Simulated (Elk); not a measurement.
An Elk run on TiHg with settings drawn from a wide range, so not all are converged; totals and levels move with the basis, and no second program has checked them. These are results of DFT, AM05, all-electron APW+lo, Dirac cores, scalar-relativistic bands in Elk 11.2.3 with local patches, not measurements. Elk's input is in atomic units.

Command: `OMP_NUM_THREADS=1 elk` The run took 0.02 s on 1 thread of Arm Neoverse N1 (shared host), peak memory 0.04 GiB.

```
tasks
  0
  110
  115
  15

xctype
  30

rgkmax
  8

gmaxvr
  12

lmaxapw
  8

lmaxo
  7

lmaxi
  4

nrmtscf
  2.5

nempty
  4

epspot
  1e-06

epsengy
  0.0001

maxscl
  60

swidth
  0.004

stype
  3

lradstp
  4

mixtype
  1

hmaxvr
  6

nxlo
  2

reducebf
  0.5

spinpol
  .true.

tforce
  .false.

sppath
  './'

avec
  5.66031904962 0.00000000000 0.00000000000
  0.00000000000 5.66031904962 0.00000000000
  0.00000000000 0.00000000000 7.69803643248

atoms
  2
  'Ti.in'
  1
  0.500000000000 0.500000000000 0.500000000000   0.000 0.000 -1.000
  'Hg.in'
  1
  0.000000000000 0.000000000000 0.000000000000   0.000 0.000 0.000

ngridk
  9 9 7
```

Muffin-tin radii in the species files: Ti 2.25, Hg 2.63 bohr.

The cell is the one relaxed in the Materials Project (mp-1526), not relaxed further here; entries there can be hypothetical. The listed cell was then made from it by scaling, straining or moving an atom.

Question: What does the run give?

Answer: It refused before any iteration.
```
Error(init0): requested spin-polarised run with spin-unpolarised
 exchange-correlation functional
```
